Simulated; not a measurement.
**K6MgSb2S8, one structure, two calculations**

Cell: a Materials Project structure (computed, not necessarily an observed phase), taken as it stands.

```xyz
17
Lattice="8.0720 0.0000 0.0000 0.2722 8.2907 0.0000 2.7436 0.2585 8.0309" Properties=species:S:1:pos:R:3 pbc="T T T"
K     7.4241    8.2359    6.0134
K     4.4730    4.0355    2.3621
K     8.6161    5.2682    1.9708
K     3.6871    8.2746    5.6637
K     4.3462    3.8135    6.3230
K     5.8459    0.0667    1.2606
Mg    7.9005    1.8144    3.3223
Sb    8.1881    4.4765    6.0098
Sb    2.3230    0.6005    1.5956
S     5.6062    1.6251    3.9188
S     6.5440    5.5418    4.6681
S     0.3748    1.9574    0.8491
S     9.6018    6.0055    7.1655
S     9.4569    7.9488    3.5086
S     9.6191    3.3110    4.4655
S     2.7011    6.9073    0.2203
S     7.2220    2.9524    7.5403
```

Atoms are numbered from 1 in the order listed; like atoms form one site, named after its first atom.

First run. Level of theory: DFT, PBE, plane waves and PAW, scalar-relativistic, 420 eV cutoff, Γ-centred 5×4×4 k-points, Fermi–Dirac smearing 0.05 eV.

```
site  atom  V_zz (10²¹ V/m²)     η
  K3     3              2.06  0.13
  K4     4              2.67  0.35
  K5     5             -1.53  0.78
  K6     6             -1.83  0.98
  Mg     7             -1.98  0.17
 Sb8     8              4.74  0.50
 Sb9     9             -24.3  0.36
 S10    10              4.32  0.08
 S12    12             12.42  0.42
 S13    13              20.9  0.05
 S14    14             13.67  0.29
 S15    15             17.89  0.28
 S16    16             14.11  0.22
 S17    17              22.1  0.11
```

Second run. The same atoms and settings, except that the functional is r2SCAN and the cutoff is 500 eV.

Task: What does the second run give?

Result: 

```tsv
site	atom	V_zz	η	change of V_zz
K3	3	2.11	0.13	+0.05
K4	4	2.81	0.32	+0.14
K5	5	-1.57	0.82	-0.04
K6	6	-1.96	0.99	-0.13
Mg	7	-2.04	0.16	-0.06
Sb8	8	4.94	0.49	+0.20
Sb9	9	-26.1	0.34	-1.83
S10	10	4.12	0.12	-0.20
S12	12	12.68	0.40	+0.26
S13	13	20.8	0.05	-0.14
S14	14	13.82	0.29	+0.15
S15	15	17.84	0.26	-0.05
S16	16	14.33	0.23	+0.22
S17	17	22.0	0.11	-0.11
```

The largest change of V_zz is on Sb9, from -24.3 to -26.1. In per cent, |V_zz| changes by +3 to +7 on K, +3 on Mg, +4 to +8 on Sb, -4 to +2 on S (all sites that start above 0.5). The table leaves out 3 of the 17 sites, with |V_zz| up to 21.70; their tensors move by 0.14 at most along any direction. The statements above cover all sites.

Without spin–orbit coupling (the program notes it for Sb) the gradients can shift by some per cent, and by up to a factor of two, as the program warns. With these PAW files V_zz is typically within 2 to 3 % of all-electron values, but misses above 10 % occur on Sb.
For the second run: The largest force is 0.3 eV/Å, so the atoms aren't at the calculated equilibrium and relaxing them would move these values.

Of two timed runs behind this (inputs of 17 atoms), the shorter needed 3.9 min of wall time and the longer 7.8 min, on 2 threads of Intel Xeon at 2.5 GHz (Skylake/Cascade Lake). Launch command: `dft run input.yaml --threads 2 --pin off --max-ram 5120MiB --backend cpu --events-out ev --progress --plain --runs-dir out`. The hosts were shared with other jobs. The program was a development build.
